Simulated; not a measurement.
# NiO, first-principles data

NiO:
```yaml
crystal:
  lattice:
    - [1.48580, 0.85783, 4.82063]
    - [-1.48580, 0.85783, 4.82063]
    - [0.00000, -1.71566, 4.82063]
  atoms:
    - { symbol: Ni, position: [0.00000, 0.00000, 0.00000] }
    - { symbol: O, position: [0.75000, 0.75000, 0.75000] }
    - { symbol: Ni, position: [0.50000, 0.50000, 0.50000] }
    - { symbol: O, position: [0.25000, 0.25000, 0.25000] }
```
The run is spin-polarised; directions of the spins, atom by atom: ↑ 0 ↓ 0.

Space group R-3m (No. 166), nearly rock salt; conventional cell a = b = 2.9716 Å, c = 7.2310 Å, α = β = 90.00°, γ = 120.00°.

Method: plane-wave PAW PBE. Structure relaxed to zero pressure with the same functional. Other levels are named where they apply.

**Cell and energy**

```
Quantity                                                       Value
-----------------------------------------------------  -------------
Volume per atom                                              9.22 Å³
Density                                                   6.73 g/cm³
Formation energy from the elements (no fitted shifts)  -0.61 eV/atom
```

**Electronic structure**

```
Item                                                                                                                           Value
----------------------------------------  ------------------------------------------------------------------------------------------
Band gap                                                                                                          0.94 eV (indirect)
Valence-band maximum                      off the standard path, at k = (0.138, 0.326, 0.326) in fractions of the reciprocal vectors
Conduction-band minimum                   off the standard path, at k = (0.260, 0.260, 0.484) in fractions of the reciprocal vectors
Smallest direct gap on the standard path                                                                                     1.12 eV
Electron effective mass                                                                       0.90, 0.97, 0.97 mₑ (principal values)
Hole effective mass                                                                             0.61, 1.0, 8.0 mₑ (principal values)
```

**Magnetism**

```
Property                    Value
--------------  -----------------
Magnetic order  antiferromagnetic
Net moment       0.00 μB per atom
```

**Mechanics**

```
Item                                 Result
----------------------------------  -------
Bulk modulus (Birch–Murnaghan fit)  193 GPa
Pressure derivative B′                  4.5
```

The cell lies within 0.08 Å of space group Fm-3m (rock salt), so the lower symmetry may be a remainder of the relaxation or due to the spin order. The PBE relaxation kept the symmetry of its start, as lowered by the spin order. Magnetic state: antiferromagnetic, chosen from 5 collinear starts compared on coarse meshes (ties went to the first, and starts can fall back to one state), not a proven ground state. Textbook magnetic order: antiferromagnetic. No Hubbard U is applied. Point labels and valley counts follow the cell and symmetry of the run, lower than the named group. The references are the lowest solids computed at this level, not always the standard phases (solids in place of the gases).

Potentials: the earlier of the program's two PAW sets.
